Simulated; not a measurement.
A starting guess for Al2Au:

```yaml
crystal:
  lattice:
    - [0.00000, 3.00000, 3.00000]
    - [3.00000, 0.00000, 3.00000]
    - [3.00000, 3.00000, 0.00000]
  atoms:
    - { symbol: Au, position: [0.00000, 0.00000, 0.00000] }
    - { symbol: Al, position: [0.25000, 0.25000, 0.25000] }
    - { symbol: Al, position: [0.75000, 0.75000, 0.75000] }
```

Task: What pressure does PBE in a plane-wave PAW code find here?

Result: 3.5 GPa.

Task: Cell and atoms are relaxed under the start's symmetry. What changes?

Result: The volume grows by 3.1 % and the energy changes by -6 meV/atom; space group Fm-3m. Structure at the end of this first relaxation, on a 10×10×10 k-mesh:
```yaml
crystal:
  lattice:
    - [0.00000, 3.03089, 3.03089]
    - [3.03089, 0.00000, 3.03089]
    - [3.03089, 3.03089, 0.00000]
  atoms:
    - { symbol: Au, position: [0.00000, 0.00000, 0.00000] }
    - { symbol: Al, position: [0.25000, 0.25000, 0.25000] }
    - { symbol: Al, position: [0.75000, 0.75000, 0.75000] }
```

The cell was relaxed with PBE under the symmetry of its start. Scalar-relativistic: spin–orbit coupling is off unless named, which matters more the heavier the elements.

Potentials: the later of the program's two PAW sets.
